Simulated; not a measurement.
ZnSe (zinc blende, F-43m) at seven volumes, plane-wave PAW LDA, scaled uniformly. One row is withheld.

```
V (Å³/atom)  P (GPa)  gap on the k-mesh (eV)
-----------  -------  ----------------------
19.629          8.38                    1.65
20.276          5.10                    1.51
20.923          2.34                    1.37
21.570          0.00                    1.25
22.217         -1.98                    1.13
22.864         -3.66                    1.01
23.512             ?                       ?
```

Q: Fit the shown pressures and predict the withheld one.

A: P = (3/2)B₀(x^(7/2) − x^(5/2))[1 + (3/4)(B′ − 4)(x − 1)] with x = (V₀/V)^(2/3). Least squares on the six rows gives V₀ = 21.570 Å³/atom, B₀ = 71.7 GPa, B′ = 4.55. At V = 23.512, x = 0.9441 and P = -5.08 GPa. The run itself gave -5.08 GPa.

Q: Do the same for the gap.

A: A parabola in y = ln(V/V₀) gives E_g = 1.25 + (-4.1)y + (1)y² eV; at y = 0.0862 that is 0.90 eV. The run gave 0.90 eV.

The cell was relaxed with LDA under the symmetry of its start; phonons on a q-mesh show no instability. Scalar-relativistic: spin–orbit coupling is off unless named, which matters more the heavier the elements.

Potentials: the earlier of the program's two PAW sets. The files were generated under PBE; for other functionals the program regenerates the frozen cores, and for LDA and PBEsol the local potential too.
